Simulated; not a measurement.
Geometry optimisation: input, command and trajectory.

```yaml
crystal:
  lattice:
    - [3.7684427383, 0.0, 0.0]
    - [0.0, 3.7684427383, 0.0]
    - [0.0, 0.0, 3.7684427383]
  atoms:
    - { symbol: V, position: [0.0, 0.5, 0.5], spin: 0.14 }
    - { symbol: V, position: [0.5, 0.0, 0.5], spin: 0.14 }
    - { symbol: V, position: [0.5, 0.5, 0.0], spin: 0.14 }
    - { symbol: Re, position: [0.0, 0.0, 0.0] }
basis:
  ecutwfc: 420
kpoints:
  mp_grid: { grid: [4, 4, 4] }
hamiltonian:
  xc: pbe
scf:
  occupations: { method: gaussian, width: 0.1 }
  lower_state_search: "off"
output:
  forces: true
  stress: true
  eigenvalues: true
  populations: true
magnetization:
  spin_polarized: true
relax:
  adjacent_minimum: "off"
  f_tol: 0.04
  max_steps: 70
  cell: { stress_tol: 0.4 }
```

```bash
dft run input.yaml --threads 1 --pin off --max-ram 2560MiB --backend cpu --events-out ev --progress --plain --runs-dir out
```

Theory: DFT PBE, scalar-relativistic, plane waves, PAW.

Of 5 frames 5 are shown, positions in Å and forces in eV/Å; the SCF threshold varies from step to step. Steps run on the plane waves of an earlier cell, with a Pulay correction in the pressure. The basis is chosen afresh for the last frame, the zero of the energies, and at times for earlier ones too; energy and pressure step there, also at an unchanged geometry.

```xyz
4
Lattice="3.7684 0.0000 0.0000 0.0000 3.7684 0.0000 0.0000 0.0000 3.7684" Properties=species:S:1:pos:R:3:forces:R:3 pbc="T T T" step=1 free_energy_over_end_meV_per_atom=31.83 pressure_GPa=13.95
V     0.0000    1.8842    1.8842    0.0000    0.0000    0.0000
V     1.8842    0.0000    1.8842    0.0000    0.0000    0.0000
V     1.8842    1.8842    0.0000    0.0000    0.0000    0.0000
Re    0.0000    0.0000    0.0000    0.0000    0.0000    0.0000
4
Lattice="3.8756 0.0000 0.0000 0.0000 3.8756 0.0000 0.0000 0.0000 3.8756" Properties=species:S:1:pos:R:3:forces:R:3 pbc="T T T" step=2 free_energy_over_end_meV_per_atom=8.76 pressure_GPa=-6.02
V     0.0000    1.9378    1.9378    0.0000    0.0000    0.0000
V     1.9378    0.0000    1.9378    0.0000    0.0000    0.0000
V     1.9378    1.9378    0.0000    0.0000    0.0000    0.0000
Re    0.0000    0.0000    0.0000    0.0000    0.0000    0.0000
4
Lattice="3.8420 0.0000 0.0000 0.0000 3.8420 0.0000 0.0000 0.0000 3.8420" Properties=species:S:1:pos:R:3:forces:R:3 pbc="T T T" step=3 free_energy_over_end_meV_per_atom=0.68 pressure_GPa=-0.54
V     0.0000    1.9210    1.9210    0.0000    0.0000    0.0000
V     1.9210    0.0000    1.9210    0.0000    0.0000    0.0000
V     1.9210    1.9210    0.0000    0.0000    0.0000    0.0000
Re    0.0000    0.0000    0.0000    0.0000    0.0000    0.0000
4
Lattice="3.8388 0.0000 0.0000 0.0000 3.8388 0.0000 0.0000 0.0000 3.8388" Properties=species:S:1:pos:R:3:forces:R:3 pbc="T T T" step=4 free_energy_over_end_meV_per_atom=0.60 pressure_GPa=0.02
V     0.0000    1.9194    1.9194    0.0000    0.0000    0.0000
V     1.9194    0.0000    1.9194    0.0000    0.0000    0.0000
V     1.9194    1.9194    0.0000    0.0000    0.0000    0.0000
Re    0.0000    0.0000    0.0000    0.0000    0.0000    0.0000
4
Lattice="3.8388 0.0000 0.0000 0.0000 3.8388 0.0000 0.0000 0.0000 3.8388" Properties=species:S:1:pos:R:3:forces:R:3 pbc="T T T" step=5 free_energy_over_end_meV_per_atom=0.00 pressure_GPa=0.07
V     0.0000    1.9194    1.9194    0.0000    0.0000    0.0000
V     1.9194    0.0000    1.9194    0.0000    0.0000    0.0000
V     1.9194    1.9194    0.0000    0.0000    0.0000    0.0000
Re    0.0000    0.0000    0.0000    0.0000    0.0000    0.0000
```

The start puts this composition into another compound's structure type, which needn't suit it. At the end the space group is Pm-3m (tolerance 0.05 Å).

The run took 8.6 s on 1 thread of Intel(R) Xeon(R) 6975P-C (Granite Rapids) (shared host), peak memory 0.37 GiB.

The k mesh is coarse. Spin-orbit coupling is left out, which matters for the bands of heavy elements.